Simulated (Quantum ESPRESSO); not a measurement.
Ca$_{3}$PN, space group Pm-3m (No. 221):

```
Ca3NP
1.0
    4.71166     0.00000     0.00000
    0.00000     4.71166     0.00000
    0.00000     0.00000     4.71166
Ca P N
3 1 1
Cartesian
  2.35583   0.00000   2.35583
  0.00000   2.35583   2.35583
  2.35583   2.35583   0.00000
  0.00000   0.00000   0.00000
  2.35583   2.35583   2.35583
```
The cell comes from the Materials Project (a computed structure). It is Ca3PN in Pm-3m; whether this form has been observed was not checked. Stability against distortions was not tested.

| site | Wyckoff letter | site symmetry |
|---|---|---|
| Ca | c | 4/mmm |
| P | a | m-3m |
| N | b | m-3m |

Cores are frozen. Ca had no test against all-electron runs.

**Question.** Where does symmetry force the field gradient to vanish or to be axial, and what does a PBE PAW density (pw.x of a modified build of Quantum ESPRESSO, JTH datasets) with the all-electron reconstruction of Petrilli and co-workers give?

**Answer.** 
```tsv
site	by symmetry	Vzz (a.u.)	η_Q
Ca	axial, η = 0 (an axis of order 3 or more)	-1.142	0.00
P	vanishes (cubic site)	0	–
N	vanishes (cubic site)	0	–
```
